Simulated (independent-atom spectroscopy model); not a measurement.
## Ion backscattering of Ho₃ScO₆

Material: Ho₃ScO₆, density 7.614 g/cm³ (from a DFT-relaxed cell). Simulated ion backscattering from a thin film (Rutherford cross sections with L'Ecuyer screening, mean atomic weights, no energy loss or resonances); ideal resolution, and atoms about as light as the ion give no peak.

Input settings:

```yaml
task: "rbs"
elements: ["Ho", "Sc", "O"]
counts: [3, 1, 6]
density: 7.614   # g/cm^3
ion: "He"
ion_energy: 1.5   # MeV
scattering_angle: 165   # deg
```

Conditions: 1.5 MeV ⁴He ions, scattering angle 165°.

```
energy (keV)  assignment  relative intensity  kinematic factor  cross section (b/sr)
         549           O                 2.6            0.3659                 0.134
        1056          Sc                 3.3            0.7040                  1.03
        1363          Ho               100.0            0.9090                  10.5
```

Q: How do the shares of the listed intensity compare with the atomic fractions?

A: Ho: 94.5 % of the intensity, 30.0 % of the atoms; Sc: 3.1 % of the intensity, 10.0 % of the atoms; O: 2.4 % of the intensity, 60.0 % of the atoms. The Rutherford cross section grows roughly as Z².
